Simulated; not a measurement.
An input:

Input:
```yaml
crystal:
  lattice:
    - [3.8817670859, 0.0, 0.0]
    - [0.0, 3.8817670859, 0.0]
    - [0.0, 0.0, 5.5327070949]
  atoms:
    - { symbol: Mg, position: [0.5, 0.5, 0.5] }
    - { symbol: Zn, position: [0.0, 0.0, 0.0] }
    - { symbol: S, position: [0.0, 0.5, 0.2355050961] }
    - { symbol: S, position: [0.5, 0.0, 0.7644949039] }
kpoints:
  mp_grid: { grid: [7, 7, 5] }
  band_path:
    path:
      - [[0.0, 0.0, 0.0], [0.0, 0.5, 0.0], [0.5, 0.5, 0.0], [0.0, 0.0, 0.0], [0.0, 0.0, 0.5], [0.0, 0.5, 0.5], [0.5, 0.5, 0.5], [0.0, 0.0, 0.5]]  # Γ-X-M-Γ-Z-R-A-Z
      - [[0.0, 0.5, 0.0], [0.0, 0.5, 0.5]]  # X-R
      - [[0.5, 0.5, 0.0], [0.5, 0.5, 0.5]]  # M-A
      - [VBM, CBM]
    npoints: 12
basis: { xc_grid: 2 }
hamiltonian:
  xc: pbesol
  pseudopotentials: { kind: paw }
scf:
  n_extra_bands: 8
  convergence: { dr2_threshold: 0.0000000001 }
  occupations: { method: fixed }
checkpoint: { write: static.run }
output:
  forces: true
  stress: true
  eigenvalues: true
  cutoff_correction: 700 eV
  dos:
    e_range: [-15.0, 12.0]
    de: 0.05
    nscf_kmesh: { grid: [11, 11, 8] }
    projected: { site_lists: { cell: [Mg, S, Zn] } }
```

Problem. How many symmetry operations and irreducible k-points will the run report?

Solution. 8 operations, 30 of 245 k-points.

Problem. With a cutoff of 420 eV, how many plane waves at Γ?

Solution. 1667.

It took roughly 24 core-seconds on shared server cores.

Space group P-4m2. The first step of the workflow began from a Materials Project structure, measured or hypothetical; the Crystallography Open Database copy checked does not list it. With Mg and Zn taken as one species the cell is close to the higher symmetry F-43m, so it may be an ordered model of a mixed-site phase. Whether it is the stable phase at ambient conditions was not checked. The PBEsol relaxation kept the symmetry of its start; of distortions, only those at the zone centre were tested.

Potentials: the later of the program's two PAW sets.

The program is a plane-wave DFT code.
